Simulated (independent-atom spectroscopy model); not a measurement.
Simulated ion backscattering from a thin film (Rutherford cross sections with L'Ecuyer screening, mean atomic weights, no energy loss or resonances); ideal resolution, and atoms about as light as the ion give no peak. Conditions: 2 MeV ⁴He ions, scattering angle 120°.

Problem. Every element of the compound shows at least one peak. Which elements are present, and in what ratio?

| energy (keV) | relative intensity |
| --- | --- |
| 704 | 0.94 |
| 1354 | 6.6 |
| 1757 | 100.0 |

In this model the signal per atom, relative to the largest, is 0.0189 for the peak at 704, 0.132 for the peak at 1354, 1.00 for the peak at 1757.

Solution. Nb₂PC. Assignments: 704 C, 1354 P, 1757 Nb. Intensity over signal per atom gives C 0.94/0.0189 ≈ 50, P 6.6/0.132 ≈ 50, Nb 100.0/1.00 ≈ 100, in the ratio 1 : 1 : 2.
